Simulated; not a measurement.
An input:

Input:
```yaml
crystal:
  lattice:
    - [2.2404908371, 1.2935479879, 7.3271475556]
    - [-2.2404908371, 1.2935479879, 7.3271475556]
    - [0.0, -2.5870959758, 7.3271475556]
  atoms:
    - { symbol: In, position: [0.9951741559, 0.9951741559, 0.9951741559] }
    - { symbol: In, position: [0.5045390767, 0.5045390767, 0.5045390767] }
    - { symbol: Sb, position: [0.3754965344, 0.3754965344, 0.3754965344] }
    - { symbol: As, position: [0.874776233, 0.874776233, 0.874776233] }
kpoints:
  mp_grid: { grid: [11, 11, 11] }
hamiltonian:
  xc: r2scan
  pseudopotentials: { kind: paw }
scf:
  occupations: { method: gaussian, width: 0.05 }
relax:
  f_tol: 0.002
  max_steps: 60
  cell: { stress_tol: 0.008 }
output: { eigenvalues: true }
```

Problem. How many symmetry operations and irreducible k-points will the run report?

Solution. 6 operations, 146 of 1331 k-points.

Problem. With a cutoff of 500 eV, how many plane waves at Γ?

Solution. 3261.

It took about 8 core-minutes (a rough figure) on shared server cores.

Space group R3m. The first step of the workflow began from a Materials Project structure, measured or hypothetical; the Crystallography Open Database copy checked does not list it. Its standing as an ambient phase is unchecked. Symmetry was held in the r²SCAN relaxation; its stability against distortions is not shown here. Scalar-relativistic: spin–orbit coupling is off unless named, which matters more the heavier the elements.

Potentials: the later of the program's two PAW sets.

The program is a plane-wave DFT code.
